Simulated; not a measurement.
How far is this Ta5C from the hull?

Level of theory: DFT PBE, scalar-relativistic, plane waves, PAW. All cells share a 420 eV cutoff and Γ-centred k meshes spaced at most about 0.3 Å⁻¹ (about 0.25 or finer for metals, 2π included). No spin polarisation.

Formation energies are uncorrected and refer to the elements' standard structures at the same level.

These are static total energies at zero pressure. Spin–orbit coupling, which can matter for Ta, is left out. The reference form of C is held partly by dispersion forces, which this level lacks.

The competitors are the elements and 4 reference phases of this chemical system (from databases or known types: Ta2C, Ta3C2, Ta4C3, TaC), relaxed at the same level; other known phases may be missing.

The candidate was reached from: TmMg5 type (P3m1), changed on relaxing.

```
CELL_PARAMETERS angstrom
2.95076 0.00000 0.00000
-1.47538 2.55543 0.00000
0.00000 0.00000 13.11336
ATOMIC_POSITIONS crystal
Ta 0.33333 0.66667 0.60976
Ta 0.00000 0.00000 0.80599
Ta 0.33333 0.66667 0.00000
Ta 0.00000 0.00000 0.19401
Ta 0.33333 0.66667 0.39024
C 0.00000 0.00000 0.50000
```

Question: Into what would it decompose?

Answer: Its formation energy is 0.106 eV/atom. The lowest competing mixture at this composition is this:

```csv
phase,space group,source,share of atoms,ΔE_f (eV/atom)
Ta,-,element,0.5000,-0.0011
Ta2C,P-3m1 (No. 164),COD,0.5000,-0.617
```

The lowest database cell of Ta (-0.0011) lies slightly below the reference, hence the non-zero entry.

The mixture lies at -0.309 eV/atom, and the candidate lies 0.41 eV/atom above it (0.42 eV/atom from unrounded values). The candidate matches no cell in the subsets of the Crystallography Open Database and the Materials Project at hand. The margin is far too high for a likely synthesis.
